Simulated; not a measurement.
## How far is this BaPb4 from the hull?

These are results of DFT PBE, scalar-relativistic, plane waves, PAW, not measurements. Settings: cutoff 420 eV, Γ-centred meshes spaced at most about 0.3 Å⁻¹, and about 0.25 Å⁻¹ or finer for metals (2π included), Gaussian smearing. No spin polarisation.

The zero of energy is the elements' standard structures at the same level; no fitted shifts are applied.

These are static total energies at zero pressure. These runs have no spin–orbit coupling, which can matter for Pb.

The competitors are the elements and 4 reference phases of this chemical system (from databases or known types: Ba2Pb, Ba3Pb5, BaPb, BaPb3), relaxed at the same level; other known phases may be missing.

The candidate was reached from: random cell.

```
Ba Pb
1.0
     5.59570    0.00000    0.00000
    -2.79785    4.84602    0.00000
     0.00000    0.00000    7.05821
Ba Pb
1 4
Direct
  0.00000 0.00000 0.00000
  0.33333 0.66667 0.27766
  0.66667 0.33333 0.27766
  0.66667 0.33333 0.72234
  0.33333 0.66667 0.72234
```

The lowest competing mixture at this composition:

```json
{"phase": "Pb", "space group": "-", "source": "element", "share of atoms": "0.2000", "ΔE_f (eV/atom)": "-0.0066"}
{"phase": "BaPb3", "space group": "R-3m (No. 166)", "source": "Materials Project", "share of atoms": "0.8000", "ΔE_f (eV/atom)": "-0.385"}
```

The lowest database cell of Pb (-0.0066) lies slightly below the reference, hence the non-zero entry.

Task: What are the hull's energy here, the candidate's formation energy and its margin?

Result: The hull lies at -0.309 eV/atom, the weighted sum of the last column. The candidate has -0.199 eV/atom, which is 110 meV/atom above it (111 meV/atom from unrounded values). The candidate matches no cell in the subsets of the Crystallography Open Database and the Materials Project at hand. It is metastable at best. Whether it is a true minimum wasn't tested by phonons.
